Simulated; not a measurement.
SrI3: balancing the decomposition

Level of theory: DFT PBE, scalar-relativistic, plane waves, PAW. All cells share a 420 eV cutoff and Γ-centred k meshes spaced at most about 0.3 Å⁻¹ (about 0.25 or finer for metals, 2π included). No spin polarisation.

The zero of energy is the elements' standard structures at the same level; no fitted shifts are applied.

Temperature and zero-point effects are left out. Spin–orbit coupling, which can matter for I, is left out. In SrI3 Pm-3m an odd number of electrons in the primitive cell allows no gap without spin; a larger cell or a magnetic state could open one. A magnetic state wasn't ruled out in cells without spin, among them SrI3 Pm-3m. The reference form of I is held partly by dispersion forces, which this level lacks.

A trial structure of SrI3 (reached from: SmPb3 type (Pm-3m); relaxed: space group Pm-3m (No. 221), a = 5.357 Å) has a formation energy of -0.882 eV/atom. At its composition the lowest mixture among the elements and 1 reference phase computed alike (others may be missing) consists of these:

| phase | source | ΔE_f (eV/atom) |
| --- | --- | --- |
| I2 (solid) | element | 0.000 |
| SrI2 (Pnma) | COD | -1.718 |

Q: Write the balanced decomposition and find its energy per atom, per formula unit and per mole of formula units.

A: Balancing Sr and I gives 2 SrI3 → I2 + 2 SrI2. The left side holds 8 atoms, and the products take 2/8 (I2) and 6/8 (SrI2) of them. The mixture therefore lies at 2/8 × (0.000) + 6/8 × (-1.718) = -1.289 eV/atom. The reaction energy is -1.289 − (-0.882) = -0.407 eV/atom. Times 4 atoms that is -1.628 eV per SrI3, and times 96.485 it is -157 kJ per mole of SrI3. Decomposition is downhill, so the trial structure is unstable against this mixture.
